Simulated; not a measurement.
ZnS:
```xyz
2
Lattice="0.0000 2.4831 2.4831 2.4831 0.0000 2.4831 2.4831 2.4831 0.0000" Properties=species:S:1:pos:R:3 pbc="T T T"
Zn     0.0000     0.0000     0.0000
S      2.4831     2.4831     2.4831
```

Relaxed with LDA. Special points in fractions of this cell's reciprocal vectors: Γ (0.000, 0.000, 0.000); X (0.500, 0.000, 0.500); U (0.625, 0.250, 0.625); K (0.375, 0.375, 0.750); L (0.500, 0.500, 0.500); W (0.500, 0.250, 0.750).

Question: List the band energies nearest the Fermi level at these points for plane-wave PAW LDA.

Answer: In eV from the Fermi level; about four levels below and three above (degenerate sets whole), none deeper than 8.9 eV; … stands for higher levels left out; points with the same levels are listed once.

```csv
k,below,above
Γ,-6.61 -6.61 -6.61 -0.70 -0.70 -0.70,2.18 …
X,-5.82 -5.81 -2.84 -2.84 -0.51,5.14 …
U,-6.11 -4.90 -4.66 -1.93,1.67 6.86 …
L,-6.41 -6.41 -5.68 -0.07 -0.07,3.70 …
W,-5.96 -4.35 -4.35 -3.95,3.64 6.77 …
```

Space group Fm-3m (rock salt). This is a known high-pressure phase of the composition, computed here at zero pressure and temperature. The LDA relaxation kept the symmetry of its start; of distortions, only those at the zone centre were tested.

Potentials: the earlier of the program's two PAW sets. The files were generated under PBE; for other functionals the program regenerates the frozen cores, and for LDA and PBEsol the local potential too.
